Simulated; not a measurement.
The relaxed structure here is a generated cell of CoSn3: the first start was made by placing the elements on the sites of a structure type, and the end was not matched to a known phase here, so it may be hypothetical.

The end point of a relaxation of CoSn3. Space group Im-3m (No. 229), AFLOW prototype A3B_cI8_229_b_a (as in H3S). Calculation: PBEsol (plane waves to 420 eV, PAW, scalar-relativistic).

```cif
data_CoSn3
_chemical_formula_sum 'Sn3 Co1'
_space_group_name_H-M_alt 'P 1'
_space_group_IT_number 1
_cell_length_a 4.91959
_cell_length_b 4.91959
_cell_length_c 4.91959
_cell_angle_alpha 109.471
_cell_angle_beta 109.471
_cell_angle_gamma 109.471
loop_
_space_group_symop_operation_xyz
  'x, y, z'
loop_
_atom_site_label
_atom_site_type_symbol
_atom_site_fract_x
_atom_site_fract_y
_atom_site_fract_z
_atom_site_occupancy
Sn1 Sn 0.00000 0.50000 0.50000 1
Sn2 Sn 0.50000 0.50000 0.00000 1
Sn3 Sn 0.50000 0.00000 0.50000 1
Co1 Co 0.00000 0.00000 0.00000 1
```

**Question.** Estimate the magnetic moment that PBEsol returns for this input.

**Answer.** Net 0.35 μB/atom, ferromagnetic.

Spin state reached: ferromagnetic (net 0.35 μB/atom), from parallel starting moments; other spin orders were not run from this start.

The run could not lose the symmetry of its start: the end is stationary, and may be a saddle point rather than a minimum.

All atoms sit on sites fixed by symmetry, so only the cell could relax.
